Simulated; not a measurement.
Data:

SnO:
```
SnO
1.0
    4.15354     0.00000     0.00000
   -2.07677     3.59707     0.00000
    0.00000     0.00000     5.52391
Sn O
2 2
Direct
  0.66667   0.33333   0.01231
  0.33333   0.66667   0.51231
  0.66667   0.33333   0.61289
  0.33333   0.66667   0.11289
```

This is the PBE-relaxed structure. x, y and z are the axes in which the lattice vectors are written.

**Question.** All from plane-wave PAW PBE, unless another level is named. Give the formation energy from the elements (no fitted shifts).

**Answer.** -0.85 eV/atom.

**Question.** Give the hole effective mass.

**Answer.** 0.37, 3.6, 9.5 mₑ (principal values).

**Question.** What about the valence-band maximum?

**Answer.** off the standard path, at k = (0.307, 0.307, 0.411).

Space group P6_3mc (wurtzite). The cell is a constructed one: a structure type filled with these elements; neither database checked (COD, Materials Project) lists it. It is not the phase usual at ambient conditions (space group No. 129). The cell was relaxed with PBE under the symmetry of its start; its stability against distortions is not shown here. The references are the lowest solids computed at this level, not always the standard phases (solids in place of the gases). Scalar-relativistic: spin–orbit coupling is off unless named, which matters more the heavier the elements.

Potentials: the later of the program's two PAW sets.

Edges and masses are those of Kohn–Sham bands, whose gap is no quasiparticle gap.
